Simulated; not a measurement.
A plane-wave DFT run (scalar-relativistic PAW potentials unless the input names others): input and command.

```yaml
crystal:
  lattice:
    - [0.0, 3.3626151354, 3.3626151354]
    - [3.3626151354, 0.0, 3.3626151354]
    - [3.3626151354, 3.3626151354, 0.0]
  atoms:
    - { symbol: Nb, position: [0.25, 0.25, 0.25] }
    - { symbol: Nb, position: [0.75, 0.75, 0.75] }
    - { symbol: Nb, position: [0.5, 0.5, 0.5] }
    - { symbol: Ru, position: [0.0, 0.0, 0.0] }
basis:
  ecutwfc: 420
kpoints:
  mp_grid: { grid: [12, 12, 12] }
hamiltonian:
  xc: lda
  hubbard: { sites: [{ species: Nb, l: d, u_eff: 1.0 }], double_counting: amf }
scf:
  occupations: { method: gaussian, width: 0.1 }
  algorithm: density_mixing
output:
  forces: true
  eigenvalues: true
  stress: true
```

```bash
dft run input.yaml --threads 1 --pin off --max-ram 1331MiB --backend cpu --events-out ev --progress --plain --runs-dir out
```

Abridged log:
```
Basis set: ecut = 420 eV, 1459 PW (Γ)
Bands: 33, of which v1, the nominal top of the filled ones, is band 28 counted from 1 (27 counted from 0)
Symmetry: 48 space group operations
k-points: 72 of 1728
SCF iter   1: F=—  HF=-19093.026193 eV  |F-HF|=—  |Δ(HF+E_count)|=         —  Δρ=2.03e-1  dr2=5.87e1  ethr=3.10e-3  ⟨swp⟩=4.2  Hψ=7535  notcnv=0
SCF iter   2: F=—  HF=-19088.765396 eV  |F-HF|=—  |Δ(HF+E_count)|=    4.26e0  Δρ=1.38e-1  dr2=2.83e1  ethr=3.10e-3  ⟨swp⟩=4.0  Hψ=6617  notcnv=0  defer=71
SCF iter   3: F=—  HF=-19086.089623 eV  |F-HF|=—  |Δ(HF+E_count)|=    2.68e0  Δρ=4.02e-2  dr2=1.32e0  ethr=3.10e-3  ⟨swp⟩=2.9  Hψ=5162  notcnv=0  defer=53
SCF iter   4: F=—  HF=-19085.703083 eV  |F-HF|=—  |Δ(HF+E_count)|=   3.87e-1  Δρ=1.32e-2  dr2=1.35e-1  ethr=2.41e-3  ⟨swp⟩=2.5  Hψ=4615  notcnv=0  defer=68
SCF iter   5: F=—  HF=-19085.665091 eV  |F-HF|=—  |Δ(HF+E_count)|=   3.80e-2  Δρ=4.33e-3  dr2=1.03e-2  ethr=2.45e-4  ⟨swp⟩=2.0  Hψ=4515  notcnv=0  defer=68
SCF iter   6: F=—  HF=-19085.664212 eV  |F-HF|=—  |Δ(HF+E_count)|=   8.79e-4  Δρ=2.31e-3  dr2=7.64e-3  ethr=1.87e-5  ⟨swp⟩=2.0  Hψ=3130  notcnv=0  defer=68
SCF iter   7: F=—  HF=-19085.663093 eV  |F-HF|=—  |Δ(HF+E_count)|=   1.12e-3  Δρ=6.88e-4  dr2=4.92e-4  ethr=1.39e-5  ⟨swp⟩=2.0  Hψ=2760  notcnv=0  defer=68
SCF iter   8: F=—  HF=-19085.662990 eV  |F-HF|=—  |Δ(HF+E_count)|=   1.03e-4  Δρ=9.33e-5  dr2=3.94e-6  ethr=8.94e-7  ⟨swp⟩=2.0  Hψ=4160  notcnv=0  defer=68
SCF iter   9: F=—  HF=-19085.662988 eV  |F-HF|=—  |Δ(HF+E_count)|=   2.27e-6  Δρ=1.92e-5  dr2=3.71e-7  ethr=7.17e-9  ⟨swp⟩=2.0  Hψ=4371  notcnv=0  defer=67
SCF iter  10: F=-19085.662988 eV  HF=-19085.662988 eV  |F-HF|=6.41e-9  |Δ(HF+E_count)|=   2.22e-8  Δρ=2.89e-6  dr2=9.26e-9  ethr=1.82e-10  ⟨swp⟩=9.0  Hψ=8609  notcnv=0
SCF 1 converged in 10 iterations: F = -19085.662988 eV  dr2 = 9.26e-9
SCF converged after 10 iterations
Free energy (F): -19085.662988 eV
Harris-Foulkes:  -19085.662988 eV  (|F-HF|=6.41e-9)
Internal energy: -19085.650780 eV  (E = F + TS)
E sigma→0 (E₀):  -19085.656884 eV
Entropy (-TS):   -0.012208 eV (-3.052 meV/atom)
Fermi energy:    16.293587 eV
DFT+U double counting: amf (around mean field; hamiltonian.hubbard.double_counting)
--- Forces (eV/Å), atoms counted from 1 ---
  atom   1  Nb     0.00000000     0.00000000     0.00000000
  atom   2  Nb     0.00000000     0.00000000     0.00000000
  atom   3  Nb     0.00000000     0.00000000     0.00000000
  atom   4  Ru     0.00000000     0.00000000     0.00000000
--- Stress (GPa, compression-positive) ---
      -28.592400       0.000000       0.000000
        0.000000     -28.592400       0.000000
        0.000000       0.000000     -28.592400
  P = ⅓ Tr σ = -28.5924 GPa (-285.924 kbar)
Occupation matrices written to <dir>
```

Apart from outputs and empty bands, the input differs from a reference run on usual settings in hamiltonian.hubbard: not typed → {"sites": [{"species": "Nb", "l": "d", "u_eff": 1.0}], "double_counting": "amf"}; scf.algorithm: not typed → "density_mixing". The reference, at the same geometry (not necessarily relaxed), gave pressure -28.71 GPa, largest force 0.000 eV/Å, no gap on the mesh. This run converged in 10 SCF iterations (reference: 6) with an energy at zero smearing 10.02 meV/atom below the reference's (the Hamiltonian itself differs), pressure -28.59 GPa, largest force 0.000 eV/Å, no gap on the mesh.

Cost: of two timed runs behind this (inputs of 4 atoms), the shorter needed 19 s of wall time and the longer 33 s, on one thread (processor not recorded). Of these: LDA single point, 19 s. The program was a development build.
